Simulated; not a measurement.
CdO (rock salt, Fm-3m), r²SCAN (plane waves, PAW), all energies at zero smearing, with the estimated change up to a 700 eV cutoff added, with one set of potentials and settings (totals compare only within such a set). Cell of 2 atoms (1 Cd, 1 O): -8836.741 eV.

```json
[
 {"element": "Cd", "reference phase": "P6_3/mmc, 2 atoms in the cell", "E (eV/atom)": "-8268.2565"},
 {"element": "O", "reference phase": "C2/m, 4 atoms in the cell, spin-polarised", "E (eV/atom)": "-566.0346"}
]
```

Formation energy per atom, worked out: (-8836.741 − 1×(-8268.2565) − 1×(-566.0346))/2 = -1.225 eV/atom (-118 kJ per mol of atoms), at 0 K, without zero-point energy or fitted corrections.

The r²SCAN relaxation kept the symmetry of its start. The references are the lowest solids computed at this level, not always the standard phases (solids in place of the gases).

Potentials: the earlier of the program's two PAW sets.
